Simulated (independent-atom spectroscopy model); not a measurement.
**X-ray reflectivity of Si / InP**

Calculated: specular X-ray reflectivity by Parratt recursion with Névot-Croce roughness and Henke factors; no beam divergence or background; θ is the grazing angle of incidence, not 2θ. Photon energy 10000 eV; layers from the top.

| layer | density (g/cm³) | thickness (nm) | roughness of its top (nm) |
| --- | --- | --- | --- |
| Si | 2.24 | 3.99 | 0.84 |
| InP | 4.81 | substrate | 1 |

(θ (°), log₁₀ R): (0.100, -0.01), (0.150, -0.03), (0.200, -0.06), (0.250, -0.59), (0.300, -1.54), (0.350, -2.24), (0.400, -2.96), (0.450, -3.94), (0.500, -5.33), (0.550, -4.16), (0.600, -3.89), (0.650, -3.82), (0.700, -3.84), (0.750, -3.91), (0.800, -4.03), (0.850, -4.17), (0.900, -4.35), (0.950, -4.55), (1.000, -4.78), (1.050, -5.04), (1.100, -5.32), (1.150, -5.64), (1.200, -5.98), (1.250, -6.34), (1.300, -6.68), (1.350, -6.92), (1.400, -7.05), (1.450, -7.12), (1.500, -7.19), (1.550, -7.29), (1.600, -7.41), (1.650, -7.56), (1.700, -7.74), (1.750, -7.94), (1.800, -8.17), (1.850, -8.41), (1.900, -8.67), (1.950, -8.94)

The reflectivity stays below one half from 0.25° on. Away from its ends the grid shows 1 minimum deeper than 0.02 in log₁₀ R, and log₁₀ R is -8.9 at 1.95°.
